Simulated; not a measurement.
In PBE (plane waves, PAW), BN in the trigonal phase (R3m; B on 3a, N on 3a) relaxes to a = 2.512 Å, c = 12.662 Å. B has 3 nearest neighbours from 1.45 Å (trigonal planar); N has 3 nearest neighbours from 1.45 Å (trigonal planar). Its formation energy from the elements is -1.24 eV/atom, with no fitted shifts.

It is gapped at this level: 4.37 eV (indirect). Electrons at the band edge weigh 0.38, 0.89, 0.89 mₑ (principal values).

The first step of the workflow began from a Materials Project structure, measured or hypothetical; the Crystallography Open Database copy checked does not list it. It is not the phase usual at ambient conditions (space group No. 186, 194, 216). Symmetry was held in the PBE relaxation; its stability against distortions is not shown here. A crystal of weakly bound layers computed without a dispersion correction: the cell and the soft elastic constants depend strongly on that. The references are the lowest solids computed at this level, not always the standard phases (solids in place of the gases).

Potentials: the later of the program's two PAW sets.
